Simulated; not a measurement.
How the vibrations of CrB$_{2}$ change with volume

Method: DFT LDA, scalar-relativistic, plane waves, PAW. Cutoff 420 eV, 18×18×14 k-points (Γ-centred), Fermi-Dirac smearing of 0.15 eV. No spin polarisation. Phonons by linear response, acoustic sum rule imposed.

Equilibrium structure at this level:
```cif
data_structure
_symmetry_space_group_name_H-M 'P 1'
_symmetry_Int_Tables_number 1
_cell_length_a 2.9461
_cell_length_b 2.9461
_cell_length_c 2.8630
_cell_angle_alpha 90.000
_cell_angle_beta 90.000
_cell_angle_gamma 120.000
_cell_volume 21.52
loop_
_atom_site_label
_atom_site_type_symbol
_atom_site_fract_x
_atom_site_fract_y
_atom_site_fract_z
_atom_site_occupancy
Cr1 Cr 0.00000 0.00000 0.00000 1
B1 B 0.33333 0.66667 0.50000 1
B2 B 0.66667 0.33333 0.50000 1
```

In a metal, frequencies depend on the k mesh and the smearing, soft modes most. Spin polarisation was left out, and a magnetic state may lie lower.

Cells at 0.98 and 1.02 times the equilibrium volume were relaxed in shape and atoms as far as symmetry leaves them free; γ = −d ln ν / d ln V, modes matched by rank.

Problem. Give the optical frequencies at Γ (cm⁻¹) at the three volumes and the mode Grüneisen parameters.

Solution.
```csv
0.98 V,V,1.02 V,γ,degeneracy
459,441,424,2.02,2
472,452,433,2.18,1
567,556,546,0.94,1
970,948,926,1.17,2
```

Problem. What pressures hold the two strained cells, and what bulk modulus follows?

Solution. 6.63 GPa at 0.98 V and -5.98 GPa at 1.02 V, so B = −dP/d ln V ≈ 315 GPa.

Wall time of the runs, where recorded: LDA fixed-volume relaxation (2 runs, 3 atoms), 17 to 27 s each; LDA cell relaxation (3 atoms), 69 s; LDA phonon run (3 runs), 68 s to 2.5 min each. They ran on one thread of Arm Neoverse N1 or Arm Neoverse V2. Each time covers all that its run computed. The hosts were shared, so the times are rough. The program was a development build.
